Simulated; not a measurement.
TePb2Se:
```yaml
crystal:
  lattice:
    - [2.24713, 1.29738, 7.33220]
    - [-2.24713, 1.29738, 7.33220]
    - [0.00000, -2.59477, 7.33220]
  atoms:
    - { symbol: Te, position: [0.50000, 0.50000, 0.50000] }
    - { symbol: Pb, position: [0.74461, 0.74461, 0.74461] }
    - { symbol: Pb, position: [0.25539, 0.25539, 0.25539] }
    - { symbol: Se, position: [0.00000, 0.00000, 0.00000] }
```

Relaxed with r²SCAN.

Problem. Give charges and volumes of the independent atoms from Bader basins, plane-wave PAW r²SCAN.

Solution. 

```
atom  Bader charge (e)  Bader volume (Å³)
----  ----------------  -----------------
Te1              -0.79               40.7
Pb2              +0.87               27.1
Se4              -0.95               33.5
```

Space group R-3m. The workflow started from a Materials Project entry (that database holds measured and hypothetical structures alike); the Crystallography Open Database copy checked does not list it. With Te and Se taken as one species the cell has the higher symmetry Fm-3m, so it may be an ordered model of a mixed-site phase. Whether it is the stable phase at ambient conditions was not checked. The r²SCAN relaxation kept the symmetry of its start; of distortions, only those at the zone centre were tested. Spin–orbit coupling is left out wherever it is not named.

Potentials: the later of the program's two PAW sets.
